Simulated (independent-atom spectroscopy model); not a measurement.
Angle-resolved photoemission from 1.1 nm AlAs on SiO₂

Simulated: angle-resolved photoelectron peak ratio of a uniform film on a substrate, with effective attenuation lengths from TPP-2M inelastic mean free paths (nominal band gaps) corrected for elastic scattering by the single-scattering albedo, Dirac-Hartree-Slater cross sections, magic-angle geometry in the dipole approximation. Angles are from the surface normal. Film AlAs (3.34 g/cm³) on SiO₂ (2.2 g/cm³), photon energy 1253.6 eV, peaks As 3p3/2 (film) and O 1s (substrate).

Attenuation lengths: 2.28 nm for the film peak in the film, 1.59 nm for the substrate peak in the film and 2.05 nm in the substrate.

The ratio is R = R∞·[1 − exp(−d/(L_f cos θ))]/exp(−d/(L_s cos θ)), with L_f and L_s the first two lengths and R∞ = 0.4225 the ratio of the bulk signals, which holds the third.

| emission angle (°) | film/substrate ratio |
| --- | --- |
| 0 | 0.323 |
| 10 | 0.330 |
| 20 | 0.354 |
| 30 | 0.401 |
| 40 | 0.487 |
| 45 | 0.556 |
| 50 | 0.655 |
| 55 | 0.803 |
